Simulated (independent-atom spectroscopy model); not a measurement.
Simulated: angle-resolved photoelectron peak ratio of a uniform film on a substrate, with effective attenuation lengths from TPP-2M inelastic mean free paths (nominal band gaps) corrected for elastic scattering by the single-scattering albedo, Dirac-Hartree-Slater cross sections, magic-angle geometry in the dipole approximation. Angles are from the surface normal. Film CaF₂ (3.15 g/cm³) on SiO₂ (2.2 g/cm³), photon energy 1486.7 eV, peaks F 1s (film) and O 1s (substrate).

Attenuation lengths: 2.08 nm for the film peak in the film, 2.42 nm for the substrate peak in the film and 2.59 nm in the substrate.

Q: The model is R = R∞·[1 − exp(−d/(L_f cos θ))]/exp(−d/(L_s cos θ)), with L_f and L_s the lengths of the film and substrate peaks in the film, and R∞ = 1.342 the ratio of the two bulk signals. How thick is the film?

```csv
emission angle (°),film/substrate ratio
0,3.97
10,4.07
20,4.43
30,5.15
40,6.55
45,7.75
50,9.58
55,12.6
```

A: d = 3.2 nm. At normal emission 1 − exp(−d/L_f) = 0.786 and exp(−d/L_s) = 0.266, which gives R ≈ 3.97.
